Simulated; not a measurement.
# A plane-wave run on Cs₂ThCl₆

input.yaml

```yaml
crystal:
  lattice:
    - [7.582422, 0.0, 0.0]
    - [-3.791211, 6.566573, 0.0]
    - [0.0, 0.0, 6.012958]
  atoms:
    - { symbol: Th, position: [0.0, 0.0, 0.0] }
    - { symbol: Cl, position: [0.178, 0.822, 0.256] }
    - { symbol: Cl, position: [0.178, 0.356, 0.256] }
    - { symbol: Cl, position: [0.644, 0.822, 0.256] }
    - { symbol: Cl, position: [0.822, 0.178, 0.744] }
    - { symbol: Cl, position: [0.356, 0.178, 0.744] }
    - { symbol: Cl, position: [0.822, 0.644, 0.744] }
    - { symbol: Cs, position: [0.3333, 0.6667, 0.75] }
    - { symbol: Cs, position: [0.6667, 0.3333, 0.25] }
  symmetry: { tolerance: 0.0003 }
kpoints:
  mp_grid: { grid: [4, 4, 4], shift: [0, 0, 0] }
  band_path:
    path:
      - [0.0, 0.0, 0.0]
      - [0.5, 1.1e-07, 0.0]
      - [0.33333333, 0.33333344, 0.0]
      - [0.0, 0.0, 0.0]
      - [0.0, 0.0, 0.5]
      - [0.5, 1.1e-07, 0.5]
      - [0.33333333, 0.33333344, 0.5]
      - [0.0, 0.0, 0.5]
      - [0.5, 1.1e-07, 0.5]
      - [0.5, 1.1e-07, 0.0]
      - [0.33333333, 0.33333344, 0.5]
    npoints: 6
magnetization:
  spin_polarized: false
scf:
  occupations: { method: fermi_dirac, width: 0.0915 }
  lower_state_search: "off"
  max_iter: 200
hamiltonian:
  pseudopotentials: { kind: paw }
  xc: r2scan
basis:
  ecutwfc: 500
  fft_grid_basis: typed
output:
  forces: true
  stress: true
  eigenvalues: true
  bader: true
  populations: true
  elf: true
  write_potential: true
  volumetric_format: npy
  dos:
    e_range: [-12, 8]
    de: 0.05
    projected: { site_lists: { Cl: [Cl], Cs: [Cs], Th: [Th] } }
checkpoint:
  read: saved_state
```

The saved state is an earlier solution for the same cell, perhaps on another mesh. 

Parts of the output:

```
SCF iter   1: F=-31139.5435 eV  Δρ=2.98e-4  dr2=6.25e-5  dr2_τ=2.25e-4
SCF iter   2: F=-31139.5437 eV  Δρ=1.57e-4  dr2=2.93e-5  dr2_τ=3.54e-5
SCF iter   3: F=-31139.5437 eV  Δρ=2.76e-5  dr2=2.00e-6  dr2_τ=4.71e-7
SCF iter   4: F=-31139.5437 eV  Δρ=1.38e-5  dr2=3.93e-7  dr2_τ=1.54e-7
SCF iter   5: F=-31139.5437 eV  Δρ=3.28e-6  dr2=4.30e-8  dr2_τ=6.19e-9
Free energy (F): -31139.5437 eV
Harris-Foulkes:  -31139.5437 eV  (|F-HF|=5.29e-9)
Internal energy: -31139.5437 eV  (E = F + TS)
E sigma→0 (E₀):  -31139.5437 eV
Fermi energy:    4.3116 eV
--- Per-component energies (eV) ---
  E_band       = -361.2806
  E_kinetic    = 1469.2461
  E_local      = -2555.1467  (includes V_loc(G=0)·N_el)
  E_nonlocal   = 383.6003
  E_hartree    = 803.6365
  E_xc         = -1322.8039
  E_vxc        = -1279.0734  (∫ρ·V_xc dr)
  E_paw        = -26259.9621  (= ΣΔE_a)
  E_vpaw       = -53.1403  (= ΣTr[D̂ρ^β])
  E_aug_tail   = 0.0002  (compensation charges beyond the density's cutoff)
  E_vtau       = 65.9621  (kinetic-family band-sum trace: ∫τ·v_τ [+ j·A + Jᵃ·Aᵃ] dr)
  E_ewald      = -3657.5433
  E_core_change = -0.5709  (= ΣΔE_core)
  E_smearing   =  0.0000  (= −TS)
--- Stress (GPa, compression-positive) ---
       -2.1868       0.0000       0.0000
        0.0000      -2.1868       0.0000
        0.0000       0.0000      -2.2022
  P = ⅓ Tr σ = -2.1919 GPa (-21.919 kbar)
--- Bader charges: 9 sites ---
  site symbol  charge [e]  shift [e]
     0     Th      2.6306     0.0000
     1     Cl     -0.7332     0.0000
     2     Cl     -0.7332     0.0000
     3     Cl     -0.7332     0.0000
     4     Cl     -0.7332     0.0000
     5     Cl     -0.7332     0.0000
     6     Cl     -0.7332     0.0000
     7     Cs      0.8842     0.0000
     8     Cs      0.8842     0.0000
```

Origin: a database entry at a rescaled volume.

The run behind this (9 atoms in its input) took 68 s of wall time on one thread (processor not recorded). The program was a development build.
